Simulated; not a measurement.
Input:

Input:
```yaml
crystal:
  lattice:
    - [3.9059326619, 0.0, 0.0]
    - [-1.9529663309, 3.3826369107, 0.0]
    - [0.0, 0.0, 6.0406788698]
  atoms:
    - { symbol: La, position: [0.3333333333, 0.6666666667, 0.245355296] }
    - { symbol: La, position: [0.6666666667, 0.3333333333, 0.754644704] }
    - { symbol: O, position: [0.0, 0.0, 0.0] }
    - { symbol: O, position: [0.3333333333, 0.6666666667, 0.6459891342] }
    - { symbol: O, position: [0.6666666667, 0.3333333333, 0.3540108658] }
kpoints:
  mp_grid: { grid: [8, 8, 5] }
basis: { xc_grid: 2 }
hamiltonian:
  xc: pbesol
  pseudopotentials: { kind: paw }
scf:
  occupations: { method: gaussian, width: 0.01 }
relax:
  f_tol: 0.002
  max_steps: 60
  cell: { stress_tol: 0.015 }
output: { eigenvalues: true }
```

Output (shortened):

```
Pseudopotential: La, paw, valence charge 11
Pseudopotential: O, paw, valence charge 6
Functional definition: PBEsol
Crystal: 5 atoms, lattice volume = 79.812 Å³
Basis set: ecut = 420 eV, 1533 PW (Γ), exchange–correlation on 54×54×90 points (8 copies of the dense FFT grid, shifted against one another)
Bands: 25, of which v1, the nominal top of the filled ones, is band 20 counted from 1 (19 counted from 0)
Symmetry: 12 space group operations
Space group: P-3m1 (ITA 164), of the structure as read, at distance tolerance 4.3e-5 Å
k-points: 40 of 320
SCF iter   1: F=—  HF=-14014.760756 eV  |F-HF|=—  |Δ(HF+E_count)|=         —  Δρ=1.54e-2  dr2=1.71e-1  ethr=1.77e-3  ⟨swp⟩=6.4  Hψ=4887  notcnv=0
preconditioner: auto → Resta (q_TF=auto, 2.432 Å⁻¹)
SCF iter   2: F=—  HF=-14014.729100 eV  |F-HF|=—  |Δ(HF+E_count)|=   3.17e-2  Δρ=5.61e-3  dr2=1.89e-2  ethr=4.28e-4  ⟨swp⟩=3.4  Hψ=2348  notcnv=0  defer=40
SCF iter   3: F=—  HF=-14014.725363 eV  |F-HF|=—  |Δ(HF+E_count)|=   3.74e-3  Δρ=1.34e-3  dr2=1.25e-3  ethr=4.73e-5  ⟨swp⟩=3.7  Hψ=1685  notcnv=0  defer=40
SCF iter   4: F=—  HF=-14014.725711 eV  |F-HF|=—  |Δ(HF+E_count)|=   3.48e-4  Δρ=9.20e-4  dr2=6.49e-4  ethr=3.13e-6  ⟨swp⟩=3.6  Hψ=2048  notcnv=0  defer=40
SCF iter   5: F=—  HF=-14014.725606 eV  |F-HF|=—  |Δ(HF+E_count)|=   1.05e-4  Δρ=1.61e-4  dr2=2.06e-5  ethr=1.62e-6  ⟨swp⟩=2.0  Hψ=1354  notcnv=0  defer=40
SCF iter   6: F=—  HF=-14014.725632 eV  |F-HF|=—  |Δ(HF+E_count)|=   2.62e-5  Δρ=4.80e-5  dr2=1.94e-6  ethr=5.15e-8  ⟨swp⟩=2.1  Hψ=1825  notcnv=0  defer=40
SCF iter   7: F=—  HF=-14014.725633 eV  |F-HF|=—  |Δ(HF+E_count)|=   1.02e-6  Δρ=1.09e-5  dr2=1.56e-7  ethr=4.85e-9  ⟨swp⟩=2.2  Hψ=1531  notcnv=0  defer=40
SCF iter   8: F=-14014.725634 eV  HF=-14014.725634 eV  |F-HF|=9.04e-9  |Δ(HF+E_count)|=   1.99e-7  Δρ=3.05e-6  dr2=1.34e-8  ethr=2.50e-10  ⟨swp⟩=12.3  Hψ=4774  notcnv=0
SCF 1 converged in 8 iterations: F = -14014.725634 eV  dr2 = 1.34e-8
relax step   1: F+E_penalty+E_count = -14014.72563369 eV  Δ(F+E_penalty+E_count) = +0.000e0 eV  max|allowed force component| = 2.747e-3 eV/Å  Δτ_max = 0.0000 Å  P = -0.002 GPa  Ω = 79.812 Å³  (8 SCF iters, dr2 threshold 1.00e-7 eV, accepted)
Crystal: 5 atoms, lattice volume = 79.819 Å³
iter 1 solved again at ethr=2.03e-8 eV; its pass at ethr=3.10e-3 eV (dr2=8.11e-6 eV) is discarded
SCF iter   1: F=—  HF=-14014.725601 eV  |F-HF|=—  |Δ(HF+E_count)|=         —  Δρ=7.77e-5  dr2=8.19e-6  ethr=2.03e-8  ⟨swp⟩=2.0  Hψ=6906  notcnv=0
preconditioner: auto → Resta (q_TF=auto, 2.432 Å⁻¹)
SCF iter   2: F=—  HF=-14014.725609 eV  |F-HF|=—  |Δ(HF+E_count)|=   8.18e-6  Δρ=3.72e-5  dr2=1.29e-6  ethr=2.03e-8  ⟨swp⟩=2.4  Hψ=1430  notcnv=0
SCF iter   3: F=—  HF=-14014.725609 eV  |F-HF|=—  |Δ(HF+E_count)|=   5.10e-7  Δρ=1.83e-5  dr2=3.97e-7  ethr=3.21e-9  ⟨swp⟩=2.0  Hψ=1635  notcnv=0
SCF iter   4: F=—  HF=-14014.725609 eV  |F-HF|=—  |Δ(HF+E_count)|=   8.03e-8  Δρ=4.16e-6  dr2=1.13e-8  ethr=9.93e-10  ⟨swp⟩=2.0  Hψ=1471  notcnv=0
SCF iter   5: F=—  HF=-14014.725609 eV  |F-HF|=—  |Δ(HF+E_count)|=  4.55e-10  Δρ=3.01e-6  dr2=6.58e-9  ethr=2.83e-11  ⟨swp⟩=2.0  Hψ=1686  notcnv=0
SCF iter   6: F=-14014.725609 eV  HF=-14014.725609 eV  |F-HF|=5.82e-11  |Δ(HF+E_count)|=   1.33e-9  Δρ=5.38e-7  dr2=2.08e-10  ethr=1.18e-12  ⟨swp⟩=3.0  Hψ=4145  notcnv=0
SCF 2 converged in 6 iterations: F = -14014.725609 eV  dr2 = 2.08e-10
relax step   2: F+E_penalty+E_count = -14014.72560852 eV  Δ(F+E_penalty+E_count) = +2.517e-5 eV  max|allowed force component| = 9.338e-3 eV/Å  Δτ_max = 0.0005 Å  P = -0.002 GPa  Ω = 79.819 Å³  energy of the carried Pulay correction = -2.069e-5 eV  (6 SCF …
Crystal: 5 atoms, lattice volume = 79.811 Å³
iter 1 solved again at ethr=1.35e-8 eV; its pass at ethr=3.10e-3 eV (dr2=5.42e-6 eV) is discarded
SCF iter   1: F=—  HF=-14014.725627 eV  |F-HF|=—  |Δ(HF+E_count)|=         —  Δρ=6.26e-5  dr2=5.46e-6  ethr=1.35e-8  ⟨swp⟩=2.1  Hψ=6881  notcnv=0
preconditioner: auto → Resta (q_TF=auto, 2.432 Å⁻¹)
SCF iter   2: F=—  HF=-14014.725635 eV  |F-HF|=—  |Δ(HF+E_count)|=   8.45e-6  Δρ=3.04e-5  dr2=8.37e-7  ethr=1.35e-8  ⟨swp⟩=2.1  Hψ=1378  notcnv=0
SCF iter   3: F=—  HF=-14014.725635 eV  |F-HF|=—  |Δ(HF+E_count)|=   2.33e-7  Δρ=1.42e-5  dr2=2.50e-7  ethr=2.09e-9  ⟨swp⟩=2.0  Hψ=1634  notcnv=0
SCF iter   4: F=—  HF=-14014.725635 eV  |F-HF|=—  |Δ(HF+E_count)|=   5.05e-8  Δρ=3.32e-6  dr2=6.56e-9  ethr=6.26e-10  ⟨swp⟩=2.0  Hψ=1516  notcnv=0
SCF iter   5: F=—  HF=-14014.725635 eV  |F-HF|=—  |Δ(HF+E_count)|=  1.07e-10  Δρ=2.00e-6  dr2=2.77e-9  ethr=1.64e-11  ⟨swp⟩=2.0  Hψ=1690  notcnv=0
SCF iter   6: F=—  HF=-14014.725635 eV  |F-HF|=—  |Δ(HF+E_count)|=  4.57e-10  Δρ=3.53e-7  dr2=7.61e-11  ethr=6.93e-12  ⟨swp⟩=2.0  Hψ=1360  notcnv=0
SCF iter   7: F=-14014.725635 eV  HF=-14014.725635 eV  |F-HF|=3.64e-12  |Δ(HF+E_count)|=  4.91e-11  Δρ=7.22e-8  dr2=3.59e-12  ethr=1.00e-12  ⟨swp⟩=4.6  Hψ=4683  notcnv=0
SCF 3 converged in 7 iterations: F = -14014.725635 eV  dr2 = 3.59e-12
relax step   3: F+E_penalty+E_count = -14014.72563534 eV  Δ(F+E_penalty+E_count) = -1.656e-6 eV  max|allowed force component| = 2.123e-4 eV/Å  Δτ_max = 0.0001 Å  P = +0.000 GPa  Ω = 79.811 Å³  energy of the carried Pulay correction = +1.040e-6 eV  (7 SCF iters, accepted)
Crystal: 5 atoms, lattice volume = 79.811 Å³
iter 1 solved again at ethr=1.46e-8 eV; its pass at ethr=3.10e-3 eV (dr2=5.84e-6 eV) is discarded
SCF iter   1: F=—  HF=-14014.725638 eV  |F-HF|=—  |Δ(HF+E_count)|=         —  Δρ=1.43e-6  dr2=4.79e-10  ethr=1.46e-8  ⟨swp⟩=4.6  Hψ=8201  notcnv=0
preconditioner: auto → Resta (q_TF=auto, 2.432 Å⁻¹)
SCF iter   2: F=—  HF=-14014.725647 eV  |F-HF|=—  |Δ(HF+E_count)|=   8.85e-6  Δρ=8.70e-7  dr2=3.73e-10  ethr=1.20e-12  ⟨swp⟩=3.3  Hψ=2607  notcnv=0
SCF iter   3: F=—  HF=-14014.725647 eV  |F-HF|=—  |Δ(HF+E_count)|=  2.00e-11  Δρ=4.65e-7  dr2=5.76e-11  ethr=1.00e-12  ⟨swp⟩=2.0  Hψ=1314  notcnv=0
SCF iter   4: F=—  HF=-14014.725647 eV  |F-HF|=—  |Δ(HF+E_count)|=  4.73e-11  Δρ=2.39e-7  dr2=1.30e-11  ethr=1.00e-12  ⟨swp⟩=1.0  Hψ=1000  notcnv=0
SCF iter   5: F=-14014.725647 eV  HF=-14014.725647 eV  |F-HF|=3.64e-12  |Δ(HF+E_count)|=  3.09e-11  Δρ=4.20e-8  dr2=1.01e-12  ethr=1.00e-12  ⟨swp⟩=6.2  Hψ=4682  notcnv=0
SCF 4 converged in 5 iterations: F = -14014.725647 eV  dr2 = 1.01e-12
relax step   4: F+E_penalty+E_count = -14014.72564708 eV  Δ(F+E_penalty+E_count) = -1.174e-5 eV  max|allowed force component| = 2.114e-4 eV/Å  Δτ_max = 0.0000 Å  P = +0.000 GPa  Ω = 79.811 Å³  stress off target by 5.67e-3 GPa  SCF on the basis re-selected at …
basis re-selected at this cell: Δ(F+E_penalty+E_count) = -1.174e-5 eV, ΔP = +0.000 GPa vs the last step
the relaxation is at rest under the 12 symmetry operations that the run kept from its start: a minimum is not shown …
SCF converged after 5 iterations
Stability not checked: this state was not tested for a lower state beside it, because too few of the mixer's solves of this state at the end of the SCF gave a …
Free energy (F): -14014.725647 eV
Harris-Foulkes:  -14014.725647 eV  (|F-HF|=3.64e-12)
Internal energy: -14014.725647 eV  (E = F + TS)
E sigma→0 (E₀):  -14014.725647 eV
Fermi energy:    11.773746 eV
--- Per-component energies (eV) ---
  E_band       = 1.867011
  E_kinetic    = 912.154626
  E_local      = -1500.594538  (includes V_loc(G=0)·N_el)
  E_nonlocal   = 340.816821
  E_hartree    = 533.658085
  E_xc         = -498.667039
  E_vxc        = -579.409389  (∫ρ·V_xc dr)
  E_paw        = -11115.467535  (= ΣΔE_a)
  E_vpaw       = -238.423917  (= ΣTr[D̂ρ^β])
  E_aug_tail   = 0.007244  (compensation charges beyond the density's cutoff)
  E_ewald      = -2687.078194
  E_core_change = 0.444883  (= ΣΔE_core)
  E_smearing   =  0.000000  (= −TS)
  E_closure    = 0.000000  (closes the sum)
  Σ components = -14014.725647   (vs F -14014.725647, Δ=0.00e0)
  [band-id]    e_kinetic+e_local+e_nonlocal+2·e_hartree+e_vxc+e_vpaw+e_augmentation_tail = 1.867016   (vs E_band 1.867011, Δ=5.47e-6)
--- Forces (eV/Å), atoms counted from 1 ---
  atom   1  La     0.00000000     0.00000000     0.00005963
  atom   2  La     0.00000000     0.00000000    -0.00005963
  atom   3  O      0.00000000     0.00000000     0.00000000
  atom   4  O      0.00000000     0.00000000    -0.00021142
  atom   5  O      0.00000000     0.00000000     0.00021142
  max |Σ_I F_I| component: 7.40e-17 eV/Å
--- Stress (GPa, compression-positive) ---
        0.003167       0.000000       0.000000
        0.000000       0.003167       0.000000
        0.000000       0.000000      -0.005671
  P = ⅓ Tr σ = 0.0002 GPa (0.002 kbar)
--- Band table (eV; the first three rows and the last of 40) ---
  k-point 0: bands = ["-19.8126", "-19.5299", "-7.0897", "-5.7697", "-5.3295", "-3.2626", "-3.2626", "-2.9967", "-2.9967", "-2.8719", "-2.1349", "7.3772", "7.3772", "7.6152", "7.6152", "7.7559", "8.1245", "9.4540", "9.4540", "9.7315", "14.1459", "14.4318", …
  k-point 1: bands = ["-19.7870", "-19.5578", "-7.0224", "-5.7693", "-5.4464", "-3.2401", "-3.2401", "-3.0200", "-3.0200", "-2.8027", "-2.1299", "7.2088", "7.2088", "7.4484", "7.7720", "7.7720", "8.4376", "9.4891", "9.4891", "9.5133", "14.2558", "14.4900", …
  k-point 2: bands = ["-19.7197", "-19.6287", "-6.8902", "-5.8165", "-5.6010", "-3.1866", "-3.1866", "-3.0749", "-3.0749", "-2.7026", "-2.1201", "7.0587", "7.0587", "7.2086", "7.8975", "7.8975", "8.7410", "9.1207", "9.5544", "9.5544", "14.4946", "14.5791", …
  k-point 39: bands = ["-19.5142", "-19.5013", "-7.5093", "-7.4130", "-5.8328", "-3.8358", "-3.3644", "-3.2720", "-2.8526", "-1.7424", "-1.5624", "7.3059", "7.7211", "8.1300", "8.3562", "8.5998", "9.2178", "9.3517", "9.6942", "9.7320", "14.0855", "14.6176", …
--- Relaxed structure (3 steps of the walk, 2 accepted, 1 SCFs on fresh bases) ---
  F+E_penalty+E_count = -14014.72564708 eV   max|allowed force component| = 2.114e-4 eV/Å   (the final SCF, on the basis selected at the relaxed cell)
  cell:  # Å, volume = 79.8112 Å³
    - [3.9060351774650344, -2.8868341880797676e-11, 0.0]
    - [-1.9530175887075165, 3.382725691774812, 0.0]
    - [0.0, 0.0, 6.040335323851728]
  atoms:
    - { symbol: La, position: [0.33333333333333337, 0.6666666666666666, 0.24536805256325073] }
    - { symbol: La, position: [0.6666666666666667, 0.3333333333333333, 0.7546319474367496] }
    - { symbol: O, position: [0.0, 0.0, 0.0] }
    - { symbol: O, position: [0.33333333333333337, 0.6666666666666666, 0.6460132507277317] }
    - { symbol: O, position: [0.6666666666666667, 0.3333333333333333, 0.35398674927226853] }
```

Cost: very roughly 14 core-seconds on shared cores.

The cell was relaxed with PBEsol under the symmetry of its start. Scalar-relativistic: spin–orbit coupling is off unless named, which matters more the heavier the elements.

Potentials: the later of the program's two PAW sets.

The program is a plane-wave DFT code.
